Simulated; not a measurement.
Ir (diamond, Fd-3m) at seven volumes, PBEsol (plane waves, PAW), scaled uniformly. One row is withheld.

| V (Å³/atom) | P (GPa) |
|---|---|
| 18.989 | 24.50 |
| 19.615 | ? |
| 20.241 | 6.78 |
| 20.867 | 0.00 |
| 21.494 | -5.67 |
| 22.120 | -10.41 |
| 22.746 | -14.36 |

Problem. Fit the shown pressures and predict the withheld one.

Solution. P = (3/2)B₀(x^(7/2) − x^(5/2))[1 + (3/4)(B′ − 4)(x − 1)] with x = (V₀/V)^(2/3). Least squares on the six rows gives V₀ = 20.868 Å³/atom, B₀ = 206 GPa, B′ = 4.91. At V = 19.615, x = 1.0421 and P = 14.85 GPa. The run itself gave 14.87 GPa.

The start of the workflow was typed in or built on a structure type; neither database checked (COD, Materials Project) lists it. It is not the phase usual at ambient conditions (space group No. 225). Symmetry was held in the PBEsol relaxation; of distortions, only those at the zone centre were tested. No spin polarisation was allowed. Spin–orbit coupling is left out wherever it is not named.

Potentials: the earlier of the program's two PAW sets. The files were generated under PBE; for other functionals the program regenerates the frozen cores, and for LDA and PBEsol the local potential too.
